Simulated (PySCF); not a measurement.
A molecule has these computed properties:

```
Quantity                                                                                               Value
------------------------------------------------------------------------------------------------  ----------
mean static polarisability (M06-2X/def2-TZVPD, PySCF; gas phase, geometry PBE-D3(BJ)/def2-TZVPD)  25.9 bohr³
orbital gap (PBE/def2-TZVPD, PySCF; gas phase, geometry B3LYP-D3(BJ)/def2-TZVPD)                     3.46 eV
orbital gap (M06-2X/def2-TZVPD, PySCF; gas phase, geometry PBE-D3(BJ)/def2-TZVPD)                    7.28 eV
mean static polarisability (PBE0/def2-TZVPD, PySCF; gas phase, geometry B3LYP-D3(BJ)/def2-TZVPD)  26.2 bohr³
highest occupied level (PBE/def2-TZVPD, PySCF; gas phase, geometry B3LYP-D3(BJ)/def2-TZVPD)        -14.19 eV
mean static polarisability (PBE/def2-TZVPD, PySCF; gas phase, geometry B3LYP-D3(BJ)/def2-TZVPD)   27.7 bohr³
orbital gap (r2SCAN/def2-TZVPD, PySCF; gas phase, geometry PBE-D3(BJ)/def2-TZVPD)                    4.41 eV
highest occupied level (M06-2X/def2-TZVPD, PySCF; gas phase, geometry PBE-D3(BJ)/def2-TZVPD)       -16.56 eV
highest occupied level (PBE0/def2-TZVPD, PySCF; gas phase, geometry B3LYP-D3(BJ)/def2-TZVPD)       -15.40 eV
```

### Question
To which candidate do these values belong?
(A) HBeIO (SMILES [OH][Be][I])
(B) C2H8Zr (SMILES [CH3][ZrH2][CH3])
(C) CH3Be (SMILES [Be][CH3], multiplicity 2)
(D) CH3Be+ (SMILES [Be+][CH3])

### Answer
D, CH3Be+ (SMILES [Be+][CH3]). The others differ: C2H8Zr (SMILES [CH3][ZrH2][CH3]) has mean static polarisability 83.7 bohr³ (PBE/def2-TZVPD, PySCF; gas phase, geometry B3LYP-D3(BJ)/def2-SVP) and highest occupied level -6.55 eV (PBE/def2-TZVPD, PySCF; gas phase, geometry B3LYP-D3(BJ)/def2-SVP); CH3Be (SMILES [Be][CH3], multiplicity 2) has mean static polarisability 47.7 bohr³ (PBE/def2-TZVPD, PySCF; gas phase, geometry PBE-D3(BJ)/def2-TZVPD) and mean static polarisability 44.2 bohr³ (M06-2X/def2-TZVPD, PySCF); HBeIO (SMILES [OH][Be][I]) has highest occupied level -6.72 eV (PBE/def2-TZVPD, PySCF; gas phase, geometry r2SCAN-D4/def2-TZVP) and orbital gap 5.36 eV (PBE/def2-TZVPD, PySCF; gas phase, geometry r2SCAN-D4/def2-TZVP).
